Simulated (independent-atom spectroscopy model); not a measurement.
Simulated characterisation of CeNi₂B₂C

Density 7.201 g/cm³ (from a DFT-relaxed cell); formula mass 291 g/mol; mass fractions Ce 48.1 %, Ni 40.3 %, B 7.4 %, C 4.1 %.

**X-ray optical constants.** With n = 1 − δ + iβ, δ and β are computed by summing Henke factors over the formula unit; they are rough near edges. The attenuation length counts photoabsorption alone, and no critical angle is given where β exceeds 0.3 δ.

| hν (eV) | δ | β | attenuation length (μm) | critical angle (°) |
| --- | --- | --- | --- | --- |
| 91.84 | 2.599e-02 | 2.877e-02 | 0.0373 | – |
| 116 | -1.422e-02 | 3.184e-02 | 0.0267 | – |
| 488 | 3.331e-03 | 9.817e-04 | 0.206 | 4.68 |
| 817 | 7.662e-04 | 1.964e-04 | 0.615 | 2.24 |
| 1740 | 4.153e-04 | 1.225e-04 | 0.463 | 1.65 |
| 2984.3 | 1.451e-04 | 1.875e-05 | 1.76 | 0.976 |
| 6403.8 | 2.989e-05 | 3.549e-06 | 4.34 | 0.443 |
| 10100 | 1.295e-05 | 1.284e-06 | 7.61 | 0.292 |
| 17479.3 | 4.390e-06 | 1.672e-07 | 33.8 | 0.170 |
| 22162.9 | 2.722e-06 | 6.782e-08 | 65.6 | 0.134 |

The total electron density is 1.94 per Å³.

**Electron-excited X-ray lines.** Calculated thin-foil intensities (RBEB ionisation, xraylib yields and rates) for an ideal detector. Only a fixed set of main lines is modelled (Kα, Kβ; from Sc Lℓ, Lη, Lα, Lβ1-4,6,15, Lγ1-3; from Gd Mα and Mβ, which are rough), and Siegbahn partners within 80 eV are merged at their weighted mean. Lines under 0.5 % are left out.

Conditions: 300 keV beam, spectrum up to 20 keV.

```
energy (keV)  assignment  relative intensity
       0.183     B Kα1,2                28.8
       0.277     C Kα1,2                18.7
       0.743       Ni Lℓ                 6.6
       0.760       Ni Lη                 1.7
       0.851    Ni Lα1,2                88.3
       0.868      Ni Lβ1                24.3
       0.940    Ni Lβ3,4                 4.7
       4.289       Ce Lℓ                 1.9
       4.730       Ce Lη                0.58
       4.838    Ce Lα1,2                47.7
       5.263      Ce Lβ1                21.1
       5.276      Ce Lβ4                 3.2
       5.363      Ce Lβ3                 4.9
       5.613   Ce Lβ2,15                 7.7
       6.054      Ce Lγ1                 3.5
       6.335    Ce Lγ2,3                 1.9
       7.472    Ni Kα1,2               100.0
       8.265    Ni Kβ1,3                13.6
```

**X-ray fluorescence.** Calculated with the Sherman equation for a thick sample under monochromatic light: primary fluorescence only, ideal detector. Only a fixed set of main lines is modelled (Kα, Kβ; from Sc Lℓ, Lη, Lα, Lβ1-4,6,15, Lγ1-3; from Gd Mα and Mβ, which are rough), and Siegbahn partners within 80 eV are merged at their weighted mean. Lines under 1 keV or 0.3 % are left out.

Conditions: 30 keV photons, incidence 60°, take-off 40° from the surface.

```
energy (keV)  assignment  relative intensity  depth (μm)
       4.289       Ce Lℓ                0.41         2.9
       4.838    Ce Lα1,2                14.3         3.9
       5.263      Ce Lβ1                10.8         4.8
       5.276      Ce Lβ4                 3.2         4.8
       5.363      Ce Lβ3                 5.1         5.0
       5.613   Ce Lβ2,15                 3.4         5.6
       6.054      Ce Lγ1                 1.2         3.2
       6.335    Ce Lγ2,3                 1.1         2.8
       7.472    Ni Kα1,2               100.0         3.7
       8.265    Ni Kβ1,3                17.4         4.7
```

The depth is the 1/e sampling depth of each line in this geometry.
